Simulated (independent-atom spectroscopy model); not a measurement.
## X-ray reflectivity of Al₂O₃ / SnO₂ / AlAs / Co / Si

Calculated: specular X-ray reflectivity by Parratt recursion with Névot-Croce roughness and Henke factors; no beam divergence or background; θ is the grazing angle of incidence, not 2θ. Photon energy 10000 eV; layers from the top.

| layer | density (g/cm³) | thickness (nm) | roughness of its top (nm) |
| --- | --- | --- | --- |
| Al₂O₃ | 3.77 | 17 | 0.77 |
| SnO₂ | 5.92 | 2.31 | 0.77 |
| AlAs | 3.56 | 3.96 | 0.77 |
| Co | 8.17 | 2.99 | 0.25 |
| Si | 2.33 | substrate | 0.78 |

| θ (°) | log₁₀ R |
| --- | --- |
| 0.08 | 0.00 |
| 0.11 | 0.00 |
| 0.14 | -0.01 |
| 0.17 | -0.01 |
| 0.2 | -0.02 |
| 0.23 | -0.08 |
| 0.26 | -1.54 |
| 0.29 | -0.74 |
| 0.32 | -1.10 |
| 0.35 | -2.61 |
| 0.38 | -1.32 |
| 0.41 | -1.33 |
| 0.44 | -1.84 |
| 0.47 | -1.81 |
| 0.5 | -1.47 |
| 0.53 | -1.49 |
| 0.56 | -1.78 |
| 0.59 | -2.09 |
| 0.62 | -1.98 |
| 0.65 | -1.93 |
| 0.68 | -2.12 |
| 0.71 | -2.58 |
| 0.74 | -2.93 |
| 0.77 | -2.75 |
| 0.8 | -2.79 |
| 0.83 | -3.19 |
| 0.86 | -3.98 |
| 0.89 | -3.52 |
| 0.92 | -3.27 |
| 0.95 | -3.41 |
| 0.98 | -3.86 |
| 1.01 | -4.07 |
| 1.04 | -3.74 |
| 1.07 | -3.63 |
| 1.1 | -3.77 |
| 1.13 | -4.13 |
| 1.16 | -4.50 |
| 1.19 | -4.33 |
| 1.22 | -4.12 |
| 1.25 | -4.10 |
| 1.28 | -4.27 |
| 1.31 | -4.55 |
| 1.34 | -4.57 |
| 1.37 | -4.37 |
| 1.4 | -4.30 |
| 1.43 | -4.41 |
| 1.46 | -4.60 |
| 1.49 | -4.62 |
| 1.52 | -4.50 |
| 1.55 | -4.47 |

The reflectivity stays below one half from 0.26° on. Away from its ends the grid shows 10 minima deeper than 0.02 in log₁₀ R, and log₁₀ R is -4.5 at 1.55°.
